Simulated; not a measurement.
Cr2O3:
```xyz
10
Lattice="2.4209 1.3977 4.5771 -2.4209 1.3977 4.5771 0.0000 -2.7954 4.5771" Properties=species:S:1:pos:R:3 pbc="T T T"
Cr     0.0000     0.0000     9.0120
Cr     0.0000     0.0000     4.7193
Cr     0.0000     0.0000    11.5849
Cr     0.0000     0.0000     2.1463
O     -1.6575    -0.0754     5.7213
O      1.6575     0.0754     8.0099
O      0.7634     1.4731     5.7213
O     -0.7634    -1.4731     8.0099
O      0.8941    -1.3977     5.7213
O     -0.8941     1.3977     8.0099
```
The run is spin-polarised; directions of the spins, atom by atom: ↓ ↑ ↑ ↓ 0 0 0 0 0 0.

Relaxed with PBEsol. Special points in fractions of this cell's reciprocal vectors: Γ (0.000, 0.000, 0.000); T (0.500, 0.500, 0.500); H2 (0.771, 0.229, 0.500); H0 (0.500, -0.229, 0.229); L (0.500, 0.000, 0.000); S0 (0.364, -0.364, 0.000); S2 (0.636, 0.000, 0.364); F (0.500, 0.000, 0.500).

### Question
List the band energies nearest the valence-band maximum at these points for PBEsol in a plane-wave PAW code.

### Answer
In eV from the valence-band maximum; about four levels below and three above (degenerate sets whole), none deeper than 8.9 eV; points with the same levels are listed once.

```csv
k,below,above
Γ ↑,-1.09 -1.09 -0.34 -0.34 -0.03,1.55 1.55 1.86 1.86
T ↑,-0.44 -0.44 -0.44 -0.44 -0.27 -0.27,1.68 1.68 1.68 1.68
H2 ↑,-0.56 -0.56 -0.09 -0.09,1.63 1.63 2.03 2.03
L ↑,-0.33 -0.33 -0.22 -0.22,1.89 1.89 2.09 2.09
S0 ↑,-0.56 -0.55 -0.12 -0.05,1.53 1.75 1.97
F ↑,-0.70 -0.65 -0.09 -0.01,1.52 1.69 1.86 1.87
```

Space group R-3c (corundum). The PBEsol relaxation kept the symmetry of its start, as lowered by the spin order. The final state is antiferromagnetic, chosen from 5 collinear starts compared on coarse meshes (ties went to the first, and starts can fall back to one state), not a proven ground state. Textbook magnetic order: antiferromagnetic. No Hubbard U is applied. Point labels and valley counts follow the cell and symmetry of the run, lower than the named group.

Potentials: the later of the program's two PAW sets.
